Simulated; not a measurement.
Task: Monolayer ZrP4Si2 (MA2Z4 (octahedral core, outer Z over the far inner Z)-type, P-3m1 in the vacuum cell, 7 atoms) is relaxed with DFT-PBE with PAW potentials. What in-plane lattice and thickness result?

Result: a = 3.612 Å; 9.51 Å between the outermost nuclei.

Electronic character: metallic. Work function: 5.07 eV. Gap with spin–orbit coupling: none. Highest zone-centre frequency: 540 cm⁻¹. Dynamical stability at Γ: no clearly imaginary mode.

The layer was typed in or built on a layer type; whether it exists free-standing was not checked. The PBE relaxation kept the symmetry of its start. No spin polarisation was allowed. As this level gives no gap, phonon frequencies hold no LO–TO term and depend on the k-mesh and smearing (Fermi–Dirac, 0.1 eV here). Spin–orbit coupling is left out wherever it is not named.

Potentials: the later of the program's two PAW sets.
